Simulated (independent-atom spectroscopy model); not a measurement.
**X-ray reflectivity of Zr / Ti / MgO**

Simulated: specular X-ray reflectivity by Parratt recursion with Névot-Croce roughness and Henke factors; no beam divergence or background; θ is the grazing angle of incidence, not 2θ. Photon energy 10000 eV; layers from the top.

| layer | density (g/cm³) | thickness (nm) | roughness of its top (nm) |
| --- | --- | --- | --- |
| Zr | 5.97 | 14.5 | 0.4 |
| Ti | 3.9 | 2.84 | 0.91 |
| MgO | 3.58 | substrate | 0.14 |

```csv
θ (°),log₁₀ R
0.1,-0.01
0.15,-0.02
0.2,-0.04
0.25,-0.18
0.3,-0.65
0.35,-1.68
0.4,-1.69
0.45,-1.76
0.5,-2.19
0.55,-2.66
0.6,-2.60
0.65,-2.61
0.7,-2.85
0.75,-3.17
0.8,-3.29
0.85,-3.29
0.9,-3.38
0.95,-3.55
1,-3.74
1.05,-3.85
1.1,-3.89
1.15,-3.94
1.2,-4.08
1.25,-4.27
1.3,-4.36
1.35,-4.36
1.4,-4.42
1.45,-4.61
1.5,-4.76
1.55,-4.76
1.6,-4.79
1.65,-4.94
1.7,-5.11
1.75,-5.13
1.8,-5.15
1.85,-5.29
1.9,-5.46
1.95,-5.48
2,-5.50
2.05,-5.64
```

The reflectivity stays below one half from 0.3° on. Away from its ends the grid shows 1 minimum deeper than 0.02 in log₁₀ R, and log₁₀ R is -5.6 at 2.05°.
